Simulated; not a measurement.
Task: ReB$_{2}$ in space group P6_3/mmc (No. 194; Re on 2c, B on 4f) is relaxed with plane-wave PAW PBE. What lattice parameters of the conventional cell result?

Result: a = 2.910 Å, c = 7.496 Å.

Task: Give the free coordinates with the occupied sites.

Result: In one choice of origin and axes:

```json
[
 {"atom": "Re", "site": "2c", "symmetry": "-6m2", "x": "0.3333", "y": "0.6667", "z": "0.2500"},
 {"atom": "B", "site": "4f", "symmetry": "3m.", "x": "0.6667", "y": "0.3333", "z": "0.0476"}
]
```

Task: Is it a metal or does it have a gap at this level?

Result: No gap at this level.

The first step of the workflow began from a Materials Project structure, measured or hypothetical; the Crystallography Open Database files this formula in space group No. 194, but the cells were not matched. Its standing as an ambient phase is unchecked. The cell was relaxed with PBE under the symmetry of its start; its stability against distortions is not shown here. The run is not spin-polarised. Spin–orbit coupling is left out wherever it is not named.

Potentials: the later of the program's two PAW sets.
